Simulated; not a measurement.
ZnGa2S4:
```yaml
crystal:
  lattice:
    - [-2.62928, 2.62928, 5.16686]
    - [2.62928, -2.62928, 5.16686]
    - [2.62928, 2.62928, -5.16686]
  atoms:
    - { symbol: Zn, position: [0.25000, 0.75000, 0.50000] }
    - { symbol: Ga, position: [0.00000, 0.00000, 0.00000] }
    - { symbol: Ga, position: [0.75000, 0.25000, 0.50000] }
    - { symbol: S, position: [0.38116, 0.37455, 0.51955] }
    - { symbol: S, position: [0.62545, 0.14500, 0.00661] }
    - { symbol: S, position: [0.85500, 0.86161, 0.48045] }
    - { symbol: S, position: [0.13839, 0.61884, 0.99339] }
```

Relaxed with PBEsol. Special points in fractions of this cell's reciprocal vectors: Γ (0.000, 0.000, 0.000); X (0.000, 0.000, 0.500); P (0.250, 0.250, 0.250); N (0.000, 0.500, 0.000); M (0.500, 0.500, -0.500); S (0.315, 0.685, -0.315); S0 (-0.315, 0.315, 0.315); R (-0.129, 0.129, 0.500); G (0.500, 0.500, -0.129).

### Question
List the band energies nearest the valence-band maximum at these points for PBEsol with spin–orbit coupling in a plane-wave PAW code.

### Answer
In eV from the valence-band maximum; about four levels below and three above (degenerate sets whole), none deeper than 8.9 eV; points with the same levels are listed once.

```json
[
 {"k": "Γ", "below": "-0.02 -0.02 0.00 0.00", "above": "2.30 2.30 3.07 3.07"},
 {"k": "X", "below": "-0.54 -0.54 -0.31 -0.31", "above": "2.75 2.75 3.12 3.12"},
 {"k": "P", "below": "-0.54 -0.54 -0.45 -0.45", "above": "3.30 3.30 3.36 3.37"},
 {"k": "N", "below": "-1.07 -1.07 -0.52 -0.52", "above": "3.96 3.96 4.23 4.23"},
 {"k": "M", "below": "-0.86 -0.86 -0.84 -0.84", "above": "3.02 3.02 3.07 3.07"},
 {"k": "S", "below": "-0.77 -0.76 -0.47 -0.47", "above": "3.46 3.47 3.97 3.97"},
 {"k": "R", "below": "-0.64 -0.63 -0.54 -0.53", "above": "3.04 3.04 3.40 3.40"}
]
```

Space group I-4. The first step of the workflow began from a Materials Project structure, measured or hypothetical; the Crystallography Open Database copy checked does not list it. Whether it is the stable phase at ambient conditions was not checked. The cell was relaxed with PBEsol under the symmetry of its start; whether a distortion lowers the energy is not shown.

Potentials: the later of the program's two PAW sets.
